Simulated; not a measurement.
Crystals of one structure type (rock salt) and one family of elements, relaxed and computed with an electronic-structure code at the PBEsol level (PAW).

```csv
crystal,K_Hill (GPa),G_Hill (GPa)
GaSb,64.8,18.3
AlAs,89.2,38.2
GaP,99.7,?
BP,171,57.1
```

Q: Fit a straight line to ln G against ln K and predict the withheld value.

A: Least squares on the 3 shown rows: ln G = 1.09 × ln K + (-1.484), with a scatter of 17 %. For GaP this gives 34.2. The run itself gave 35.9, within the scatter.

Typed or built starts, not in the databases checked: GaSb, rock salt; GaP, rock salt; BP, rock salt. Not the usual ambient phase: GaSb, rock salt; AlAs, rock salt; GaP, rock salt; BP, rock salt. All cells were relaxed under the symmetry of their starts (and spin orders); stability against distortions was not tested throughout. Spin–orbit coupling is left out wherever it is not named.

Potentials: the earlier of the program's two PAW sets. The files were generated under PBE; for other functionals the program regenerates the frozen cores, and for LDA and PBEsol the local potential too.
